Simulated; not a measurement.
Si:
```
CELL_PARAMETERS angstrom
      1.91191    -5.34801     0.00000
      1.91191     5.34801     0.00000
      0.00000     0.00000    12.65181
ATOMIC_POSITIONS crystal
  Si 0.75702 0.24298 0.44510
  Si 0.24298 0.75702 0.55490
  Si 0.24298 0.75702 0.94510
  Si 0.75702 0.24298 0.05490
  Si 0.42873 0.57127 0.65720
  Si 0.57127 0.42873 0.34280
  Si 0.57127 0.42873 0.15720
  Si 0.42873 0.57127 0.84280
  Si 0.97118 0.02882 0.40936
  Si 0.02882 0.97118 0.59064
  Si 0.02882 0.97118 0.90936
  Si 0.97118 0.02882 0.09064
```

Relaxed with PBEsol. Special points in fractions of this cell's reciprocal vectors: Γ (0.000, 0.000, 0.000); Y (-0.500, 0.500, 0.000); C0 (-0.282, 0.718, 0.000); Σ0 (0.282, 0.282, 0.000); Z (0.000, 0.000, 0.500); A0 (0.282, 0.282, 0.500); E0 (-0.282, 0.718, 0.500); T (-0.500, 0.500, 0.500); S (0.000, 0.500, 0.000); R (0.000, 0.500, 0.500).

Task: List the band energies nearest the valence-band maximum at these points for the unnamed program at the PBEsol level (PAW).

Result: In eV from the valence-band maximum; about four levels below and three above (degenerate sets whole), none deeper than 8.9 eV; points with the same levels are listed once.

```
k                     below                above
--  -----------------------  -------------------
Γ   -1.30 -0.99 -0.54 -0.46       0.59 1.17 1.24
Y    -1.09 -0.77 -0.42 0.00       0.49 0.61 1.48
C0  -2.10 -1.73 -1.54 -1.23       0.77 0.92 1.48
Z   -1.09 -1.09 -0.90 -0.90  0.99 0.99 1.38 1.38
A0  -2.03 -2.03 -1.41 -1.41  0.74 0.74 1.83 1.83
T   -1.13 -1.13 -0.12 -0.12  0.43 0.43 1.66 1.66
S   -2.19 -2.05 -2.03 -1.25       1.16 1.26 1.36
R   -2.01 -2.01 -1.67 -1.67  1.34 1.34 1.82 1.82
```

Space group Cmcm. The workflow started from a Materials Project entry (that database holds measured and hypothetical structures alike); the Crystallography Open Database copy checked does not list it. It is not the phase usual at ambient conditions (space group No. 227). The cell was relaxed with PBEsol under the symmetry of its start; whether a distortion lowers the energy is not shown.

Potentials: the earlier of the program's two PAW sets. The files were generated under PBE; for other functionals the program regenerates the frozen cores, and for LDA and PBEsol the local potential too.
